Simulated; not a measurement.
# Computed properties of NdSb

NdSb:
```cif
data_NdSb
_chemical_formula_sum 'Sb1 Nd1'
_space_group_name_H-M_alt 'P 1'
_space_group_IT_number 1
_cell_length_a 4.54158
_cell_length_b 4.54158
_cell_length_c 4.54158
_cell_angle_alpha 60.000
_cell_angle_beta 60.000
_cell_angle_gamma 60.000
loop_
_space_group_symop_operation_xyz
  'x, y, z'
loop_
_atom_site_label
_atom_site_type_symbol
_atom_site_fract_x
_atom_site_fract_y
_atom_site_fract_z
_atom_site_occupancy
Sb1 Sb 0.50000 0.50000 0.50000 1
Nd1 Nd 0.00000 0.00000 0.00000 1
```
Starting moments (μB, in the order of the atoms Sb Nd): -0.2 3.1.

Space group Fm-3m (No. 225), rock salt; conventional cell a = 6.423 Å, b = 6.423 Å, c = 6.423 Å, α = 90.00°, β = 90.00°, γ = 90.00°.

Method: the unnamed program at the r²SCAN level (PAW). Structure relaxed to zero pressure with the same functional. Other levels are named where they apply.

Cell and energy:

Volume per atom: 33.12 Å³
Density: 6.67 g/cm³

Electronic structure:

* **Electronic character**: metallic (no gap)
* **Density of states at the Fermi level**: 0.06 states/eV per atom (mean over ±0.08 eV)

Magnetism:

- Magnetic order = ferromagnetic
- Net moment = 1.50 μB per atom

Charges:

- Bader charges = Sb -1.56, Nd +1.56 e

The workflow started from an entry of the Crystallography Open Database (COD). Its standing as an ambient phase is unchecked. The cell was relaxed with r²SCAN under the symmetry of its start; its stability against distortions is not shown here. Spin order of the final state: ferromagnetic, the only order run, not a proven ground state. The cell computed holds one magnetic atom, so no antiferromagnetic order was within reach. Caveat: open 4f shells can settle in a state that is not the lowest. Other orbital occupations within this spin state were not tried. No Hubbard U is applied. Scalar-relativistic: spin–orbit coupling is off unless named, which matters more the heavier the elements.

Potentials: the later of the program's two PAW sets.
